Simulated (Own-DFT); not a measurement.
# A change of arrangement and its cost: As24Ga24, 48 atoms

Calculated results; nothing here was measured. The program, named Own-DFT, is a retired in-house plane-wave density functional code that no person has reviewed. Each row is one single-point run on a periodic cell that was not relaxed, without spin or spin-orbit coupling.

Settings of every run: PBE; PseudoDojo norm-conserving scalar-relativistic files; cutoff 42 hartree; 4 x 4 x 2 k mesh centred on Gamma; Fermi-Dirac smearing of 0.1 eV.

Known limits, some of them of some rows only: forces on such cells moved up to 12 meV/angstrom on a denser k mesh; forces on such cells passed a denser k mesh, each cell not checked; stress not checked against mesh or cutoff.

All cells hold the same atoms in the same cell, with vectors in Å (5.653, -5.653, 0.000); (0.000, 5.653, -5.653); (11.307, 11.307, 11.307); where a plane is slipped, the third vector is tilted by the slip. Every atom was moved at random from its ideal site; u is the rms move along one axis. E is the free energy of the cell above the lowest run. The arrangements:

- A: twinned zincblende GaAs
- B: zincblende GaAs, one glide plane slipped by 0.50 of a partial step (1.15 Å)
- C: zincblende GaAs, one glide plane slipped by 0.80 of a partial step (1.85 Å)
- D: zincblende GaAs, one glide plane slipped by 0.90 of a partial step (2.08 Å)

```
arrangement,u (Å),E (eV)
A,0.0272,0.000
A,0.0286,0.025
A,0.0287,0.071
A,0.0572,1.686
A,0.0615,2.419
A,0.0620,2.410
B,0.0291,6.758
B,0.0312,6.480
B,0.0322,7.129
B,0.0548,7.500
B,0.0556,7.285
B,0.0593,8.392
C,0.0289,2.137
C,0.0301,2.935
C,0.0307,2.656
C,0.0588,4.715
C,0.0599,4.565
C,0.0625,4.446
D,0.0302,0.972
D,0.0322,0.967
D,0.0329,1.351
D,0.0579,2.730
D,0.0607,2.704
D,0.0620,3.193
```

Question: once the cost of the random moves is taken out, how do the arrangements rank?

## Worked answer

Fit E = a + b u², with one b for all and one a for each arrangement, and with residuals divided by u², since the noise grows with the moves. Then b = 667 eV/Å², the scatter at u = 0.04 Å is 0.33 eV, and against A:

- B: 6.58 ± 0.14 eV (higher)
- C: 2.45 ± 0.14 eV (higher)
- D: 0.90 ± 0.15 eV (higher)

These are energies of unrelaxed cells. Relaxing the atoms lowers the strained arrangements most, so the gaps would shrink and small ones could change sign.
